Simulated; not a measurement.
Given:

Be$_{2}$C:
Space group Fm-3m (No. 225); a = b = c = 4.321 Å, α = β = γ = 90.00°

```json
[
 {"atom": "Be", "site": "8c", "symmetry": "-43m", "x": "0.2500", "y": "0.2500", "z": "0.2500"},
 {"atom": "C", "site": "4a", "symmetry": "m-3m", "x": "0.0000", "y": "0.0000", "z": "0.0000"}
]
```
(The calculation used a cell of 3 atoms; values per cell refer to that cell.)

This is the r²SCAN-relaxed structure.

Problem. All from r²SCAN (plane waves, PAW), unless another level is named. Predict the static dielectric constant ε0 (ions relaxed, cell fixed).

Solution. 14.5.

Problem. Next, the electronic dielectric constant ε∞ (DFPT)?

Solution. 6.57.

Problem. Give the Born charges (a third of the trace).

Solution. Be +1.56, C -3.11 e.

Symmetry was held in the r²SCAN relaxation; phonons on a q-mesh show no instability.

Potentials: the later of the program's two PAW sets.
